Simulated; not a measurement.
A short materials screen. In a layered crystal C₃₃ measures how stiffly the sheets hold together, C₄₄ how easily they slide, and C₁₁/C₃₃ how unlike sound travels along and across them.

The yardstick is graphite. Hexagonal and trigonal crystals, c along the stacking.

Where the numbers come from: C₁₁, C₃₃, C₄₄: PBE with a dispersion term, elastic tensor; density: PBE, relaxed cell. The D3 dispersion term is added in values of the rows HfS2, graphite, CdI2, MgI2, SnO2 (CdI2 type), As, SiO2 (CdI2 type), SnS2, PtTe2, PbI2.

Model phases, started by placing the elements on a structure type or from a typed cell, with no claim that they are known: SnO2 (CdI2 type); SiO2 (CdI2 type). Runs started from generated or typed cells of the structure named: graphite; As. Spin–orbit coupling is left out unless named.

Working rules: anisotropy = C₁₁/C₃₃; longitudinal speed in the plane = √(C₁₁/ρ); longitudinal speed along c = √(C₃₃/ρ); transverse speed along c = √(C₄₄/ρ).

```tsv
crystal	C₁₁ (GPa)	C₃₃ (GPa)	C₄₄ (GPa)	density (g/cm³)	C₁₁/C₃₃	in-plane speed (km/s)	cross-plane speed (km/s)	shear speed along c (km/s)
HfS2 (CdI2 type)	144	43.1	12.0	6.20	(withheld)	(withheld)	(withheld)	(withheld)
graphite, reference	1040	30.4	3.46	2.24	34	21.5	3.7	1.24
CdI2 (CdI2 type)	42.0	21.3	5.51	5.72	2.0	2.7	1.9	0.98
MgI2 (CdI2 type)	49.2	22.0	5.77	4.59	2.2	3.3	2.2	1.12
SnO2 (CdI2 type)	284	31.4	6.92	6.08	(withheld)	(withheld)	(withheld)	(withheld)
As (R-3m)	143	56.1	52.2	5.96	2.5	4.9	3.1	2.96
SiO2 (CdI2 type)	495	41.0	6.25	3.47	12	11.9	3.4	1.34
SnS2 (CdI2 type)	126	29.4	11.0	4.48	(withheld)	(withheld)	(withheld)	(withheld)
PtTe2 (P-3m1)	165	78.6	48.4	10.33	2.1	4.0	2.8	2.16
PbI2 (CdI2 type)	26.8	18.2	7.08	6.10	1.5	2.1	1.7	1.08
```

### Question
What belongs in the gaps?

### Answer

- HfS2: anisotropy: 144/43.1 = 3.3; in-plane speed: √(144/6.20) = 4.8 km/s; cross-plane speed: √(43.1/6.20) = 2.6 km/s; shear speed along c: √(12.0/6.20) = 1.39 km/s.
- SnO2 (CdI2 type): anisotropy: 284/31.4 = 9.0; in-plane speed: √(284/6.08) = 6.8 km/s; cross-plane speed: √(31.4/6.08) = 2.3 km/s; shear speed along c: √(6.92/6.08) = 1.07 km/s.
- SnS2: anisotropy: 126/29.4 = 4.3; in-plane speed: √(126/4.48) = 5.3 km/s; cross-plane speed: √(29.4/4.48) = 2.6 km/s; shear speed along c: √(11.0/4.48) = 1.57 km/s.

By anisotropy (highest first): graphite (34 ± 4.2), SiO2 (CdI2 type) (12 ± 1.5), SnO2 (CdI2 type) (9.0 ± 1.1), SnS2 (4.3 ± 0.53), HfS2 (3.3 ± 0.41), As (2.5 ± 0.31) ≈ MgI2 (2.2 ± 0.27) ≈ PtTe2 (2.1 ± 0.26) ≈ CdI2 (2.0 ± 0.24), PbI2 (1.5 ± 0.18). The ± follows from allowances picked for this note (C₁₁ 5 %, C₃₃ 5 %, 10 % for the model), carried to first order and added in quadrature; ≈ joins neighbours closer than their two ± added in quadrature.

C₃₃ and C₄₄ depend strongly on the dispersion correction. Where several phases of a formula are at hand, those over 0.1 eV/atom above the lowest were not drawn (by r²SCAN where it compared them, else by the largest value; a layered or molecular lowest phase counts only with a dispersion term); other phases could lie lower still. Values belong to the structures named, which need not be the stable ones; other polymorphs differ. The rows are a sample and no shortlist: familiar crystals first, some related and some not, whatever their agreement with measurement; tables with many equal figures were not kept. Limits of the draw: C₄₄ over 0.3 GPa; no unfamiliar magnets, and cubic perovskites only if shown or known to be stable. As a rule kept out of such tables: 4f compounds, open-shell compounds run without a Hubbard term, cells found unstable in the tests at hand, cells close to a higher symmetry, and runs set to a pressure or over 12 % in volume from the crystal's fullest run.
